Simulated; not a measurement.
**Question.** TiAl₃ in space group I4/mmm (No. 139; Al on 2b, Al on 4d, Ti on 2a) is relaxed with the unnamed program at the PBE level (PAW). What lattice parameters of the conventional cell result?

**Answer.** a = 3.845 Å, c = 8.622 Å.

The cell was relaxed with PBE under the symmetry of its start. No spin polarisation was allowed. Axis ratios of metals converge slowly with the k-mesh, so a and c are less sure than the volume.

Potentials: the later of the program's two PAW sets.
